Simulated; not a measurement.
HfTiO4:
```yaml
crystal:
  lattice:
    - [4.66931, 0.00000, 0.00000]
    - [0.00000, 11.78902, 0.00000]
    - [0.00000, 0.00000, 4.93677]
  atoms:
    - { symbol: Hf, position: [0.50000, 0.33163, 0.75000] }
    - { symbol: Hf, position: [0.50000, 0.66837, 0.25000] }
    - { symbol: Hf, position: [0.00000, 0.16837, 0.25000] }
    - { symbol: Hf, position: [0.00000, 0.83163, 0.75000] }
    - { symbol: Ti, position: [0.50000, 0.07114, 0.75000] }
    - { symbol: Ti, position: [0.50000, 0.92886, 0.25000] }
    - { symbol: Ti, position: [0.00000, 0.42886, 0.25000] }
    - { symbol: Ti, position: [0.00000, 0.57114, 0.75000] }
    - { symbol: O, position: [0.73164, 0.05337, 0.42660] }
    - { symbol: O, position: [0.26836, 0.94663, 0.57340] }
    - { symbol: O, position: [0.76836, 0.44663, 0.92660] }
    - { symbol: O, position: [0.23164, 0.55337, 0.07340] }
    - { symbol: O, position: [0.23164, 0.44663, 0.57340] }
    - { symbol: O, position: [0.76836, 0.55337, 0.42660] }
    - { symbol: O, position: [0.26836, 0.05337, 0.07340] }
    - { symbol: O, position: [0.73164, 0.94663, 0.92660] }
    - { symbol: O, position: [0.77898, 0.68786, 0.91590] }
    - { symbol: O, position: [0.22102, 0.31214, 0.08410] }
    - { symbol: O, position: [0.72102, 0.81214, 0.41590] }
    - { symbol: O, position: [0.27898, 0.18786, 0.58410] }
    - { symbol: O, position: [0.27898, 0.81214, 0.08410] }
    - { symbol: O, position: [0.72102, 0.18786, 0.91590] }
    - { symbol: O, position: [0.22102, 0.68786, 0.58410] }
    - { symbol: O, position: [0.77898, 0.31214, 0.41590] }
```

Relaxed with r²SCAN.

Question: Give charges and volumes of the independent atoms from Bader basins, r²SCAN (plane waves, PAW).

Answer: 

| atom | Bader charge (e) | Bader volume (Å³) |
|---|---|---|
| Hf1 | +2.77 | 10.1 |
| Ti5 | +2.36 | 6.7 |
| O9 | -1.27 | 12.6 |
| O17 | -1.29 | 13.0 |

Space group Pbcn. The start of the workflow was typed in or built on a structure type; neither database checked (COD, Materials Project) lists it. Whether it is the stable phase at ambient conditions was not checked. Symmetry was held in the r²SCAN relaxation; its stability against distortions is not shown here. The workflow began spin-polarised and lost its moments. Scalar-relativistic: spin–orbit coupling is off unless named, which matters more the heavier the elements.

Potentials: the later of the program's two PAW sets.
